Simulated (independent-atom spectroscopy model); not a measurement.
Calculated for a thin film: kinematic factor at the mean atomic weight, Rutherford cross section in the laboratory frame with L'Ecuyer screening, area = atoms × cross section. Energy loss, isotope splitting and nuclear resonances are left out, resolution is ideal, and atoms about as light as the ion give no peak. Conditions: 2 MeV ⁴He ions, scattering angle 120°.

Question: Which composition gives this spectrum?

| energy (keV) | relative intensity |
| --- | --- |
| 927 | 4.0 |
| 1832 | 22.9 |
| 1872 | 77.6 |
| 1888 | 100.0 |

In this model the signal per atom, relative to the largest, is 0.00879 for the peak at 927, 0.458 for the peak at 1832, 0.776 for the peak at 1872, 1.00 for the peak at 1888.

A. Ba₂TaBiO₆
B. BaTa₂Bi₂O₉
C. Ba₂Ta₂BiO₁₀
D. Ba₂Ta₃Bi₂O₁₀

Answer: B. Assignments: 927 O, 1832 Ba, 1872 Ta, 1888 Bi. Intensity over signal per atom gives O 4.0/0.00879 ≈ 450, Ba 22.9/0.458 ≈ 50, Ta 77.6/0.776 ≈ 100, Bi 100.0/1.00 ≈ 100, in the ratio 9 : 1 : 2 : 2.
